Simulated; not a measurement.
A geometry of Zr away from equilibrium: step 2 of the relaxation of a relaxed Zr cell displaced along its unstable phonon at q = (0, 0, ½) of its primitive reciprocal cell (78i cm⁻¹), largest move 0.15 Å. Method: PBE (plane waves to 420 eV, PAW, scalar-relativistic). Γ-centred k-mesh 12×12×6 on the run's cell (coarser than for final values), Fermi–Dirac smearing 0.05 eV.

```yaml
crystal:
  lattice:
    - [3.01663, 0.00000, 0.00000]
    - [-1.50832, 2.62143, 0.00000]
    - [0.00000, 0.00000, 5.96845]
  atoms:
    - { symbol: Zr, position: [0.06600, 0.13200, 0.00000] }
    - { symbol: Zr, position: [0.93400, 0.86800, 0.50000] }
```

Question: Predict the force on each atom, in eV/Å.

Answer: 
| atom | Fx | Fy | Fz |
|---|---|---|---|
| Zr1 | 0.00 | 0.47 | 0.00 |
| Zr2 | 0.00 | -0.47 | 0.00 |

Question: What is the pressure?

Answer: -0.3 GPa, compression positive.

No spin polarisation in the result.

The run could not lose the symmetry of its start.

Of the parent cell (P6/mmm (No. 191)): it is a generated cell of Zr: the first start was made by placing the elements on the sites of a structure type, and the end was not matched to a known phase here, so it may be hypothetical. Known forms of Zr include space group No. 194.
